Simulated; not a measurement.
Single run: LaFe₂O₄

Launch command:

```bash
dft run input.yaml --threads 1 --pin off --max-ram 2560MiB --backend cpu --events-out ev --progress --plain --runs-dir out
```

The input file (plane waves):

```yaml
crystal:
  lattice:
    - [3.528637, 0.017431, 0.031282]
    - [-1.749222, 3.116674, 0.021064]
    - [-1.683673, 1.135524, 8.58005]
  atoms:
    - { symbol: La, position: [0.023173, 0.026466, 0.009867] }
    - { symbol: Fe, position: [0.216779, 0.840056, 0.631434], spin: 3.5 }
    - { symbol: Fe, position: [0.707922, 0.115468, 0.349621], spin: 3.6 }
    - { symbol: O, position: [0.249317, 0.709641, 0.891303] }
    - { symbol: O, position: [0.713819, 0.28389, 0.116327] }
    - { symbol: O, position: [0.075927, 0.870546, 0.364493], spin: 0.4 }
    - { symbol: O, position: [0.816286, 0.065159, 0.593659], spin: 0.3 }
kpoints:
  mp_grid: { grid: [6, 6, 2], shift: [0.0, 0.0, 0.5] }
magnetization:
  spin_polarized: true
scf:
  occupations: { method: fermi_dirac }
  mixing: { algorithm: anderson, beta: 0.005, ndim: 1 }
  max_iter: 60
hamiltonian:
  pseudopotentials: { kind: paw }
  xc: r2scan
basis:
  ecutwfc: 500
output:
  forces: true
  stress: true
  eigenvalues: true
```

Origin of the cell: a cell with some sites substituted, so it need not be a known compound.

The smearing width isn't typed, so it takes its default of 0.1 eV.

Output (shortened):

```
Pseudopotentials: kind: paw
Pseudopotential: La, paw, valence charge 11, recommended cutoff 500 eV (meta_gga), La.paw
Pseudopotential: Fe, paw, valence charge 16, recommended cutoff 500 eV (meta_gga), Fe.paw
Pseudopotential: O, paw, valence charge 6, recommended cutoff 500 eV (meta_gga), O.paw
Functional definition: r2SCAN
  exchange = r2scan_x(k0 = k0, k1 = k1, a1 = a1)
  correlation = r2scan_c
Crystal: 7 atoms, lattice volume = 94.639 Å³
Basis set: ecut = 500 eV, 2421 PW (Γ), exchange–correlation on 108×108×288 points (64 copies of the dense FFT grid, shifted against one another)
Bands: 45, of which v1, the nominal top of the filled ones, is band 34 counted from 1 (33 counted from 0)
Symmetry: 1 space group operations
[… 13 lines left out …]
Initial density: superposition of atomic densities (chi_scale 0.1, normalization cell, long waves kept (reshape's long-wave potential 0.24 eV rms))
Starting moments: Σ|m| = 7.8 μB on 4 of 7 sites
Functional: x = r2scan, c = r2scan; τ floored in thin density (d = 2e-4 eV/Å³)
SCF iter   1: F=—  HF=-17515.523838 eV  Δρ=7.66e-2  dr2=2.97e1  dr2_τ=1.27e-1  dr2_m=1.25e0  M=8.353 μB ∫|m|=8.480 μB
SCF iter   2: F=—  HF=-17515.210188 eV  Δρ=7.53e-2  dr2=2.85e1  dr2_τ=8.78e-2  dr2_m=1.20e0  M=8.367 μB ∫|m|=8.485 μB
SCF iter   3: F=—  HF=-17515.159032 eV  Δρ=7.44e-2  dr2=2.79e1  dr2_τ=8.56e-2  dr2_m=1.16e0  M=8.375 μB ∫|m|=8.490 μB
SCF iter   4: F=—  HF=-17515.100136 eV  Δρ=7.34e-2  dr2=2.72e1  dr2_τ=8.36e-2  dr2_m=1.12e0  M=8.383 μB ∫|m|=8.495 μB
[… 40 lines left out …]
SCF iter  45: F=—  HF=-17514.146127 eV  Δρ=6.76e-5  dr2=7.27e-6  dr2_τ=3.53e-8  dr2_m=9.05e-7  M=9.000 μB ∫|m|=9.044 μB
SCF iter  46: F=—  HF=-17514.146127 eV  Δρ=1.89e-5  dr2=5.01e-7  dr2_τ=2.75e-9  dr2_m=8.90e-8  M=9.000 μB ∫|m|=9.044 μB
SCF iter  47: F=-17514.146127 eV  HF=-17514.146127 eV  Δρ=1.31e-6  dr2=2.35e-9  dr2_τ=4.24e-11  dr2_m=6.58e-10  M=9.000 μB ∫|m|=9.044 μB
SCF iter  48: F=-17514.146127 eV  HF=-17514.146127 eV  Δρ=1.31e-6  dr2=2.35e-9  dr2_τ=4.24e-11  dr2_m=6.59e-10  M=9.000 μB ∫|m|=9.044 μB
Error: SIGTERM received: cancelled by the caller after 12 completed passes of a stability check
SCF 1 converged in 48 iterations: F = -17514.146127 eV  dr2 = 2.35e-9
Step cancelled. What follows is not a result of the run: it is the report of the last solve that finished, which converged after 48 SCF iterations.
Stability not told: the SCF's own minimisation came to no verdict on its close; the lowest value that the minimisation read is 3.6e-2 (residual 1.5e-3): no lower mode is shown, and none is ruled out
Magnetization: 9.0000 μB (38.0000 up, 29.0000 down)
Absolute magnetization: 9.0443 μB (∫|ρ↑−ρ↓|, with the PAW one-centre terms)
Spin contamination: 0.0266 ħ² per cell (⟨S²⟩ above its minimum at these occupations)
Per-site moments (μB) at R_I (Å): [(0.015305, 0.887715), (3.449214, 0.779847), (3.594089, 0.767538), (0.099607, 0.893551), (0.148547, 0.832554), (0.364747, 0.767538), (0.304036, 0.779847)]
[… 27 lines left out …]
  atom   4  O      1.776589     0.134010    -3.782205
  atom   5  O     -1.402343     0.908752     3.839697
  atom   6  O      1.123881    -1.100955     0.266360
  atom   7  O     -0.610297     0.721126     0.110845
  max |Σ_I F_I| component: 3.35e-5 eV/Å
--- Stress (GPa, compression-positive) ---
       25.181254      -6.623097      -4.031502
       -6.623111      13.514300       1.714452
       -4.031488       1.714425      -1.823920
  P = ⅓ Tr σ = 12.2905 GPa (122.905 kbar)
End of that report.
```

Why did it fail?

The run was cut off at its time limit.

The run took 490 s of wall time on 1 CPU thread(s) of a shared host, from the program's own first density.
